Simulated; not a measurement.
Sc4N3O in space group Pm-3m (No. 221; Sc on 3c, Sc on 1a, O on 1b, N on 3d) under volume change, PBEsol in a plane-wave PAW code, scaled uniformly.

```
V (Å³/atom)  E − E(relaxed) (meV/atom)  P (GPa)
-----------  -------------------------  -------
10.002                            69.1    24.27
10.332                            29.0    14.88
10.662                             6.9     6.86
10.992                             0.0     0.00
11.321                             6.2    -5.87
11.651                            23.6   -10.89
11.981                            50.5   -15.19
```

Question: What does a third-order Birch–Murnaghan fit give for V₀, B₀ and B′?

Answer: V₀ = 10.99 Å³/atom, B₀ = 211 GPa, B′ = 4.2.

The start of the workflow was typed in or built on a structure type; neither database checked (COD, Materials Project) lists it. Its standing as an ambient phase is unchecked. Symmetry was held in the PBEsol relaxation; whether a distortion lowers the energy is not shown. The run is not spin-polarised.

Potentials: the earlier of the program's two PAW sets. The files were generated under PBE; for other functionals the program regenerates the frozen cores, and for LDA and PBEsol the local potential too.
